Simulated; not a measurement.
A run. Input:

Input:
```yaml
crystal:
  lattice:
    - [-1.5752233285, 1.5752233285, 1.5752233285]
    - [1.5752233285, -1.5752233285, 1.5752233285]
    - [1.5752233285, 1.5752233285, -1.5752233285]
  atoms:
    - { symbol: Mo, position: [0.0, 0.0, 0.0] }
kpoints:
  mp_grid: { grid: [18, 18, 18] }
  band_path:
    path:
      - [[0.0, 0.0, 0.0], [0.5, -0.5, 0.5], [0.0, 0.0, 0.5], [0.0, 0.0, 0.0], [0.25, 0.25, 0.25], [0.5, -0.5, 0.5]]  # Γ-H-N-Γ-P-H
      - [[0.25, 0.25, 0.25], [0.0, 0.0, 0.5]]  # P-N
    npoints: 18
hamiltonian:
  xc: r2scan
  pseudopotentials: { kind: paw }
scf:
  n_extra_bands: 8
  convergence: { dr2_threshold: 0.0000000001 }
  occupations: { method: gaussian, width: 0.1 }
checkpoint: { write: metal.run }
output:
  forces: true
  stress: true
  eigenvalues: true
  cutoff_correction: 700 eV
  dos:
    e_range: [-15.0, 12.0]
    de: 0.05
    nscf_kmesh: { grid: [28, 28, 28] }
    projected: { site_lists: { cell: [Mo] } }
```

Output (shortened):

```
Pseudopotential: Mo, paw, valence charge 14
Functional definition: r2SCAN
Crystal: 1 atoms, lattice volume = 15.635 Å³
Basis set: ecut = 500 eV, 381 PW (Γ), exchange–correlation on 80×80×80 points (64 copies of the dense FFT grid, shifted against one another)
Bands: 15, of which v1, the nominal top of the filled ones, is band 7 counted from 1 (6 counted from 0)
Symmetry: 48 space group operations
Space group: Im-3m (ITA 229), of the structure as read, at distance tolerance 2.5e-5 Å
k-points: 195 of 5832
SCF iter   1: F=—  HF=-4967.596295 eV  |F-HF|=—  |Δ(HF+E_count)|=         —  Δρ=9.40e-3  dr2=1.06e-2  dr2_τ=2.00e-2  ethr=1.77e-3  ⟨swp⟩=5.6  Hψ=16542  notcnv=0  defer=98
preconditioner: auto → none
SCF iter   2: F=—  HF=-4967.595771 eV  |F-HF|=—  |Δ(HF+E_count)|=   5.24e-4  Δρ=3.12e-3  dr2=3.06e-4  dr2_τ=4.16e-4  ethr=7.60e-5  ⟨swp⟩=2.3  Hψ=5715  notcnv=0  defer=236
SCF iter   3: F=—  HF=-4967.596013 eV  |F-HF|=—  |Δ(HF+E_count)|=   2.42e-4  Δρ=1.38e-3  dr2=5.36e-5  dr2_τ=1.41e-5  ethr=2.19e-6  ⟨swp⟩=1.7  Hψ=3472  notcnv=0  defer=236
SCF iter   4: F=—  HF=-4967.596074 eV  |F-HF|=—  |Δ(HF+E_count)|=   6.09e-5  Δρ=5.70e-5  dr2=1.56e-7  dr2_τ=4.41e-8  ethr=3.83e-7  ⟨swp⟩=2.6  Hψ=3717  notcnv=0  defer=236
SCF iter   5: F=—  HF=-4967.596074 eV  |F-HF|=—  |Δ(HF+E_count)|=   4.38e-7  Δρ=8.94e-6  dr2=3.11e-9  dr2_τ=5.56e-10  ethr=1.11e-9  ⟨swp⟩=2.5  Hψ=3937  notcnv=0  defer=236
SCF iter   6: F=-4967.596074 eV  HF=-4967.596074 eV  |F-HF|=1.91e-11  |Δ(HF+E_count)|=   4.25e-9  Δρ=6.32e-7  dr2=1.95e-11  dr2_τ=5.48e-12  ethr=1.00e-12  ⟨swp⟩=9.3  Hψ=12347  notcnv=0
SCF 1 converged in 6 iterations: F = -4967.596074 eV  dr2 = 1.95e-11
NSCF: frozen V_eff on 110 k-points
NSCF: frozen V_eff on 624 k-points
SCF converged after 6 iterations
Free energy (F): -4967.596074 eV
Harris-Foulkes:  -4967.596074 eV  (|F-HF|=1.91e-11)
Internal energy: -4967.593228 eV  (E = F + TS)
E sigma→0 (E₀):  -4967.594651 eV
Entropy (-TS):   -0.002847 eV (-2.847 meV/atom)
Estimated correction to a cutoff of 700 eV: -0.002855 eV
Fermi energy:    21.059897 eV
--- Per-component energies (eV) ---
  E_band       = -67.654262
  E_kinetic    = 439.900880
  E_local      = -781.307882  (includes V_loc(G=0)·N_el)
  E_nonlocal   = 142.164576
  E_hartree    = 257.694466
  E_xc         = -178.572517
  E_vxc        = -256.371673  (∫ρ·V_xc dr)
  E_paw        = -3217.146246  (= ΣΔE_a)
  E_vpaw       = -144.416282  (= ΣTr[D̂ρ^β])
  E_aug_tail   = 0.000003  (compensation charges beyond the density's cutoff)
  E_vtau       = 16.987212  (kinetic-family band-sum trace: ∫τ·v_τ [+ j·A + Jᵃ·Aᵃ] dr)
  E_ewald      = -1630.105304
  E_core_change = -0.221204  (= ΣΔE_core)
  E_smearing   = -0.002847  (= −TS)
  E_closure    =  0.000000  (closes the sum)
  Σ components = -4967.596074   (vs F -4967.596074, Δ=0.00e0)
  [band-id]    e_kinetic+e_local+e_nonlocal+2·e_hartree+e_vxc+e_vpaw+e_augmentation_tail+e_vtau = -67.654234   (vs E_band -67.654262, Δ=2.71e-5)
--- Forces (eV/Å), atoms counted from 1 ---
  atom   1  Mo     0.00000000     0.00000000     0.00000000
  max |Σ_I F_I| component: 0.0 eV/Å
--- Stress (GPa, compression-positive) ---
       -0.002443       0.000000       0.000000
        0.000000      -0.002443       0.000000
        0.000000       0.000000      -0.002443
  P = ⅓ Tr σ = -0.0024 GPa (-0.024 kbar)
--- Band table (eV; the first three rows and the last of 195) ---
  k-point 0: bands = ["-42.2026", "-14.6606", "-14.6606", "-14.6606", "13.4041", "19.6267", "19.6267", "19.6267", "22.9543", "22.9543", "36.3637", "36.3637", "36.3637", "48.4438", "48.4438"]
  k-point 1: bands = ["-42.1940", "-14.7091", "-14.6755", "-14.6610", "13.5480", "19.5447", "19.6128", "19.7606", "22.8301", "22.9552", "36.4706", "36.6020", "36.6426", "47.2914", "48.0879"]
  k-point 2: bands = ["-42.1693", "-14.8472", "-14.7179", "-14.6620", "13.9589", "19.3168", "19.5539", "20.1566", "22.5546", "22.9638", "36.7265", "37.2958", "37.3343", "45.5579", "47.1916"]
  k-point 194: bands = ["-41.7098", "-15.6869", "-15.6869", "-15.6869", "15.4159", "15.4159", "25.1756", "25.1756", "25.1756", "30.5122", "30.5122", "30.5122", "42.0181", "42.4066", "42.4066"]
```

Cost: about 18 core-seconds (a rough figure) on shared cores.

Symmetry was held in the r²SCAN relaxation. No spin polarisation was allowed. Spin–orbit coupling is left out wherever it is not named.

Potentials: the later of the program's two PAW sets.

The program is a plane-wave DFT code.
